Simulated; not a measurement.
CuCl (zinc blende, F-43m) under volume change, LDA in a plane-wave PAW code, scaled uniformly.

```json
[
 {"V (Å³/atom)": "16.063", "E − E(relaxed) (meV/atom)": "___", "P (GPa)": "___", "gap on the k-mesh (eV)": "___"},
 {"V (Å³/atom)": "16.593", "E − E(relaxed) (meV/atom)": "___", "P (GPa)": "___", "gap on the k-mesh (eV)": "___"},
 {"V (Å³/atom)": "17.122", "E − E(relaxed) (meV/atom)": "3.9", "P (GPa)": "2.43", "gap on the k-mesh (eV)": "0.71"},
 {"V (Å³/atom)": "17.652", "E − E(relaxed) (meV/atom)": "0.0", "P (GPa)": "-0.01", "gap on the k-mesh (eV)": "0.64"},
 {"V (Å³/atom)": "18.181", "E − E(relaxed) (meV/atom)": "3.5", "P (GPa)": "-2.05", "gap on the k-mesh (eV)": "0.57"},
 {"V (Å³/atom)": "18.711", "E − E(relaxed) (meV/atom)": "13.2", "P (GPa)": "-3.75", "gap on the k-mesh (eV)": "0.51"},
 {"V (Å³/atom)": "19.241", "E − E(relaxed) (meV/atom)": "28.0", "P (GPa)": "-5.16", "gap on the k-mesh (eV)": "0.45"}
]
```

Task: Some entries are withheld; supply them.

Result: 
- 16.063, E − E(relaxed) (meV/atom): 40.0
- 16.063, P (GPa): 8.88
- 16.063, gap on the k-mesh (eV): 0.88
- 16.593, E − E(relaxed) (meV/atom): 16.6
- 16.593, P (GPa): 5.36
- 16.593, gap on the k-mesh (eV): 0.79

Task: What does a third-order Birch–Murnaghan fit give for V₀, B₀ and B′?

Result: V₀ = 17.65 Å³/atom, B₀ = 74.4 GPa, B′ = 5.1.

Task: How does the gap respond to pressure near equilibrium?

Result: dE_g/d ln V ≈ -2.3 eV, so dE_g/dP = −(dE_g/d ln V)/B₀ ≈ 31 meV/GPa (for the gap sampled on this mesh).

The LDA relaxation kept the symmetry of its start. The run is not spin-polarised.

Potentials: the earlier of the program's two PAW sets. The files were generated under PBE; for other functionals the program regenerates the frozen cores, and for LDA and PBEsol the local potential too.
